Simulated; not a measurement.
HfTc:
```xyz
2
Lattice="3.2501 0.0000 0.0000 0.0000 3.2501 0.0000 0.0000 0.0000 3.2501" Properties=species:S:1:pos:R:3 pbc="T T T"
Hf     0.0000     0.0000     0.0000
Tc     1.6251     1.6251     1.6251
```

Relaxed with r²SCAN. Special points in fractions of this cell's reciprocal vectors: Γ (0.000, 0.000, 0.000); X (0.000, 0.500, 0.000); M (0.500, 0.500, 0.000); R (0.500, 0.500, 0.500).

Question: List the band energies nearest the Fermi level at these points for the unnamed program at the r²SCAN level (PAW).

Answer: In eV from the Fermi level; about four levels below and three above (degenerate sets whole), none deeper than 8.9 eV; … stands for higher levels left out; points with the same levels are listed once.

```
k                                below                above
-  -----------------------------------  -------------------
Γ        -4.01 -4.01 -0.22 -0.22 -0.22          3.76 3.76 …
X              -3.09 -1.97 -0.39 -0.39  0.06 0.72 2.55 2.55
M              -4.40 -4.13 -2.04 -2.04       2.07 2.11 2.11
R  -1.94 -1.94 -1.94 -0.84 -0.84 -0.84  2.17 2.17 7.54 7.54
```

Space group Pm-3m (CsCl type). The first step of the workflow began from a Materials Project structure, measured or hypothetical; the Crystallography Open Database files this formula in space group No. 221, but the cells were not matched. Whether it is the stable phase at ambient conditions was not checked. Symmetry was held in the r²SCAN relaxation; its stability against distortions is not shown here. No spin polarisation was allowed. Spin–orbit coupling is left out wherever it is not named.

Potentials: the later of the program's two PAW sets.
